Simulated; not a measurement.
As:
```yaml
crystal:
  lattice:
    - [1.89124, 1.09191, 3.36662]
    - [-1.89124, 1.09191, 3.36662]
    - [0.00000, -2.18381, 3.36662]
  atoms:
    - { symbol: As, position: [0.23020, 0.23020, 0.23020] }
    - { symbol: As, position: [0.76980, 0.76980, 0.76980] }
```

Relaxed with PBEsol. Special points in fractions of this cell's reciprocal vectors: Γ (0.000, 0.000, 0.000); T (0.500, 0.500, 0.500); H2 (0.763, 0.237, 0.500); H0 (0.500, -0.237, 0.237); L (0.500, 0.000, 0.000); S0 (0.368, -0.368, 0.000); S2 (0.632, 0.000, 0.368); F (0.500, 0.000, 0.500).

Problem. List the band energies nearest the Fermi level at these points for PBEsol (plane waves, PAW).

Solution. In eV from the Fermi level; about four levels below and three above (degenerate sets whole), none deeper than 8.9 eV; points with the same levels are listed once.

| k | below | above |
|---|---|---|
| Γ | -5.63 -2.43 -2.12 -2.12 | 2.05 3.07 3.07 |
| T | -1.76 -1.76 -0.73 | 0.32 0.32 1.50 |
| H2 | -6.06 -5.78 -1.11 | 0.96 5.37 5.48 |
| L | -2.63 -2.45 -0.39 -0.35 | 0.19 0.85 9.30 |
| S0 | -6.41 -3.75 -3.60 | 3.26 3.59 5.06 |
| F | -6.41 -4.42 -4.34 | 1.49 5.66 6.67 |

Space group R-3m (A7 (α-As type)). The PBEsol relaxation kept the symmetry of its start. Scalar-relativistic: spin–orbit coupling is off unless named, which matters more the heavier the elements.

Potentials: the earlier of the program's two PAW sets. The files were generated under PBE; for other functionals the program regenerates the frozen cores, and for LDA and PBEsol the local potential too.
